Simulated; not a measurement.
HBr:
```cif
data_H4Br4
_chemical_formula_sum 'H4 Br4'
_space_group_name_H-M_alt 'Cmc21'
_space_group_IT_number 36
_space_group_name_Hall 'C 2c -2'
_cell_length_a 6.26904
_cell_length_b 5.28932
_cell_length_c 5.43998
_cell_angle_alpha 90.000
_cell_angle_beta 90.000
_cell_angle_gamma 90.000
loop_
_atom_site_label
_atom_site_type_symbol
_atom_site_symmetry_multiplicity
_atom_site_Wyckoff_symbol
_atom_site_fract_x
_atom_site_fract_y
_atom_site_fract_z
_atom_site_occupancy
H1 H 4 a 0.00000 0.06080 0.18330 1
Br1 Br 4 a 0.00000 0.74513 0.49570 1
```
(The calculation used a cell of 4 atoms; values per cell refer to that cell.)

Relaxed at zero pressure with r²SCAN+D4 in a plane-wave PAW code.

**Question.** The volume is raised by 9 % and shape and atoms relax at that volume. What pressure results, and how do the axes share the change?

**Answer.** -0.4 GPa; a 4.1 %, b 2.3 %, c 2.4 %; the energy rises by 3 meV/atom.

**Question.** The gap sampled on the k-mesh is 5.27 eV before. And after?

**Answer.** 5.31 eV.

**Question.** Give the new structure.

**Answer.** 
Space group Cmc2₁ (No. 36); a = 6.523 Å, b = 5.410 Å, c = 5.572 Å, α = β = γ = 90.00°

```tsv
atom	site	symmetry	x	y	z
H	4a	m..	0.0000	0.0625	0.1816
Br	4a	m..	0.0000	0.7498	0.4974
```

The phase is kept; no other phase was compared at this pressure.

Space group Cmc2_1. The workflow started from an entry of the Crystallography Open Database (COD), which files this formula under 3 space groups. The cell was relaxed with r²SCAN+D4 under the symmetry of its start; of distortions, only those at the zone centre were tested. The substance is a gas or liquid at ambient conditions. Scalar-relativistic: spin–orbit coupling is off unless named, which matters more the heavier the elements.

Potentials: the later of the program's two PAW sets.
